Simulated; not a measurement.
RaSn2 in the MoSi2-type structure

The computed numbers are results of LDA, scalar-relativistic (no spin polarisation) in a plane-wave PAW code at 600 eV, 12×12×12 k-mesh, Gaussian smearing of 0.05 eV. The datasets are the program's generated set soft_2.

```yaml
crystal:
  lattice:
    - [-1.98214, 1.98214, 6.18194]
    - [1.98214, -1.98214, 6.18194]
    - [1.98214, 1.98214, -6.18194]
  atoms:
    - { symbol: Ra, position: [0.00000, 0.00000, 0.00000] }
    - { symbol: Sn, position: [0.29884, 0.29884, 0.00000] }
    - { symbol: Sn, position: [0.70116, 0.70116, 0.00000] }
```

The cell came from substitution into a structure type; no database entry of this phase was matched, which doesn't show that none exists.

Cell and atoms are those of this level's equilibrium.

Path: Γ–X–P–N–Γ–M–S | S0–Γ | X–R | G–M, with Γ = (0.000, 0.000, 0.000), X = (0.000, 0.000, 0.500), P = (0.250, 0.250, 0.250), N = (0.000, 0.500, 0.000), M = (0.500, 0.500, -0.500), S = (0.276, 0.724, -0.276), S0 = (-0.276, 0.276, 0.276), R = (-0.051, 0.051, 0.500), G = (0.500, 0.500, -0.051) in reciprocal vectors of the calculation's cell.

Levels between -3 and 2 eV from the Fermi level at the path's named points:
| point | below E_F (eV) | above E_F (eV) |
| --- | --- | --- |
| Γ | -2.36 -0.58 -0.58 | 0.60 1.18 |
| X | -1.72 -0.01 | 0.53 |
| P | -1.39 -0.22 | 0.81 0.81 |
| N | -2.51 -1.39 | 0.25 1.53 |
| M | -0.23 -0.23 -0.16 | 0.49 0.58 0.83 |
| S and S0 | -2.62 -1.63 | 0.60 1.30 |
| R and G | -1.72 | 0.04 0.44 1.67 |

Question: By these bands, is it a metal or an insulator, and if it has a gap, where are the band edges on this path?

Answer: A metal: bands cross the Fermi level.

These numbers lack spin–orbit coupling.

Cost: the LDA single point behind this (3 atoms in its input) took 66 s (wall time) on 4 threads (processor not recorded). The program was a development build.
